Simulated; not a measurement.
MgO (rock salt, Fm-3m) at seven volumes, the unnamed program at the LDA level (PAW), scaled uniformly. One row is withheld.

| V (Å³/atom) | P (GPa) | gap on the k-mesh (eV) |
|---|---|---|
| 8.193 | 19.71 | 6.05 |
| 8.463 | 12.09 | 5.68 |
| 8.733 | 5.57 | 5.35 |
| 9.003 | -0.01 | 5.03 |
| 9.273 | -4.79 | 4.73 |
| 9.543 | -8.89 | 4.46 |
| 9.813 | ? | ? |

Task: Fit the shown pressures and predict the withheld one.

Result: Third-order Birch–Murnaghan: P = (3/2)B₀(x^(7/2) − x^(5/2))[1 + (3/4)(B′ − 4)(x − 1)] with x = (V₀/V)^(2/3). Least squares on the six rows gives V₀ = 9.003 Å³/atom, B₀ = 172.0 GPa, B′ = 4.14. At V = 9.813, x = 0.9442 and P = -12.40 GPa. The run itself gave -12.41 GPa.

Task: Do the same for the gap.

Result: A parabola in y = ln(V/V₀) gives E_g = 5.03 + (-10.2)y + (7)y² eV; at y = 0.0862 that is 4.20 eV. The run gave 4.20 eV.

The LDA relaxation kept the symmetry of its start.

Potentials: the earlier of the program's two PAW sets. The files were generated under PBE; for other functionals the program regenerates the frozen cores, and for LDA and PBEsol the local potential too.
